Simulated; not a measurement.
**Computed properties of HfB2**

HfB2:
```cif
data_B2Hf
_chemical_formula_sum 'Hf1 B2'
_space_group_name_H-M_alt 'P 1'
_space_group_IT_number 1
_cell_length_a 3.92666
_cell_length_b 3.92666
_cell_length_c 3.92666
_cell_angle_alpha 128.980
_cell_angle_beta 128.980
_cell_angle_gamma 75.042
loop_
_space_group_symop_operation_xyz
  'x, y, z'
loop_
_atom_site_label
_atom_site_type_symbol
_atom_site_fract_x
_atom_site_fract_y
_atom_site_fract_z
_atom_site_occupancy
Hf1 Hf 0.00000 0.00000 0.00000 1
B1 B 0.37505 0.37505 0.00000 1
B2 B 0.62495 0.62495 0.00000 1
```

Space group I4/mmm (No. 139), MoSi2 or CaC2 type; conventional cell a = 3.382 Å, b = 3.382 Å, c = 6.229 Å, α = 90.00°, β = 90.00°, γ = 90.00°.

Method: PBEsol (plane waves, PAW). Geometry: relaxed at this level of theory. Other levels are named where they apply.

Cell and energy:

* **Volume per atom**: 11.87 Å³
* **Density**: 9.33 g/cm³
* **Formation energy from the elements (no fitted shifts)**: 69 meV/atom

Electronic structure:

- Electronic character: metallic (no gap)
- Density of states at the Fermi level: 0.41 states/eV per atom (mean over ±0.08 eV)
- Gap with spin–orbit coupling: none (metallic)

Mechanics:

- Bulk modulus (Birch–Murnaghan fit) = 158 GPa
- Pressure derivative B′ = 3.7

Phonons:

- Highest zone-centre frequency = 1111 cm⁻¹
- Zone-centre stability = no imaginary mode at Γ

A made-up cell: these elements were put on the sites of a structure type; neither database checked (COD, Materials Project) lists it. COD files the formula under space group No. 191, so this cell is another polymorph or a model. Its standing as an ambient phase is unchecked. The cell was relaxed with PBEsol under the symmetry of its start. No spin polarisation was allowed. As this level gives no gap, phonon frequencies hold no LO–TO term and depend on the k-mesh and smearing (Fermi–Dirac, 0.1 eV here). The references are the lowest solids computed at this level, not always the standard phases. Scalar-relativistic: spin–orbit coupling is off unless named, which matters more the heavier the elements.

Potentials: the earlier of the program's two PAW sets. The files were generated under PBE; for other functionals the program regenerates the frozen cores, and for LDA and PBEsol the local potential too.
